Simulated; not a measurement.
Mo2CH2O2:
```yaml
crystal:
  lattice:
    - [2.95545, 0.00000, 0.00000]
    - [-1.47772, 2.55949, 0.00000]
    - [0.00000, 0.00000, 41.00000]
  atoms:
    - { symbol: H, position: [0.00000, 0.00000, 0.41117] }
    - { symbol: O, position: [0.00000, 0.00000, 0.43483] }
    - { symbol: Mo, position: [0.66667, 0.33333, 0.46951] }
    - { symbol: C, position: [0.00000, 0.00000, 0.50000] }
    - { symbol: Mo, position: [0.33333, 0.66667, 0.53049] }
    - { symbol: O, position: [0.00000, 0.00000, 0.56517] }
    - { symbol: H, position: [0.00000, 0.00000, 0.58883] }
```
Free-standing layer in the xy plane with vacuum along z and no interaction between images.

In-plane strain on the r²SCAN+D4-relaxed layer, atoms relaxed; the unnamed program at the r²SCAN+D4 level (PAW). Strained cells keep their symmetry and size, so buckling under compression is not allowed; words on stability below refer to the unstrained layer.

```tsv
strain x / y (%)	ΔE (meV/atom)	tension xx (N/m)	tension yy (N/m)	thickness (Å)	work function (eV)
-4 / -4	39.1	-15.72	-15.72	7.44	2.50
-2 / -2	9.3	-7.24	-7.24	7.35	2.25
-1 / 0	(withheld)	(withheld)	(withheld)	(withheld)	(withheld)
0 / 0	0.0	-0.01	-0.01	7.28	1.97
1 / 0	0.8	2.24	0.53	7.27	1.88
2 / 2	6.4	4.90	4.90	7.21	1.63
4 / 4	(withheld)	(withheld)	(withheld)	(withheld)	(withheld)
```

Some entries are withheld; supply them.


- 4 / 4, ΔE (meV/atom): 26.3
- 4 / 4, tension xx (N/m): 9.48
- 4 / 4, tension yy (N/m): 9.48
- 4 / 4, thickness (Å): 7.16
- 4 / 4, work function (eV): 1.54
- -1 / 0, ΔE (meV/atom): 0.9
- -1 / 0, tension xx (N/m): -2.66
- -1 / 0, tension yy (N/m): -0.73
- -1 / 0, thickness (Å): 7.30
- -1 / 0, work function (eV): 2.04

Space group P-3m1 (M2XT2 MXene (hcp sites)-type). The layer was typed in or built on a layer type; whether it exists free-standing was not checked. The r²SCAN+D4 relaxation kept the symmetry of its start; its stability against distortions is not shown here. No spin polarisation was allowed. No Hubbard U is applied.

Potentials: the later of the program's two PAW sets.
